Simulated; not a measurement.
CsPH2O4 in space group P2_1 (No. 4; Pearson symbol mP16) under volume change, r²SCAN (plane waves, PAW), shape and atoms relaxed at each volume.

| V (Å³/atom) | E − E(relaxed) (meV/atom) | P (GPa) | gap on the k-mesh (eV) |
|---|---|---|---|
| 13.350 | 9.4 | 2.53 | 6.39 |
| 13.790 | 3.9 | 1.52 | 6.24 |
| 14.230 | 0.9 | 0.69 | 6.10 |
| 14.670 | 0.0 | 0.00 | 5.97 |
| 15.110 | 0.8 | -0.57 | 5.84 |
| 15.550 | 3.1 | -1.05 | 5.72 |
| 15.990 | 6.5 | -1.45 | 5.61 |

Task: What does a third-order Birch–Murnaghan fit give for V₀, B₀ and B′?

Result: V₀ = 14.67 Å³/atom, B₀ = 21.0 GPa, B′ = 5.2.

Task: How does the gap respond to pressure near equilibrium?

Result: dE_g/d ln V ≈ -4.3 eV, so dE_g/dP = −(dE_g/d ln V)/B₀ ≈ 210 meV/GPa (for the gap sampled on this mesh).

The first step of the workflow began from a Materials Project structure, measured or hypothetical; the Crystallography Open Database files this formula in space group No. 4, but the cells were not matched. Whether it is the stable phase at ambient conditions was not checked. Symmetry was held in the r²SCAN relaxation; whether a distortion lowers the energy is not shown. Scalar-relativistic: spin–orbit coupling is off unless named, which matters more the heavier the elements.

Potentials: the later of the program's two PAW sets.
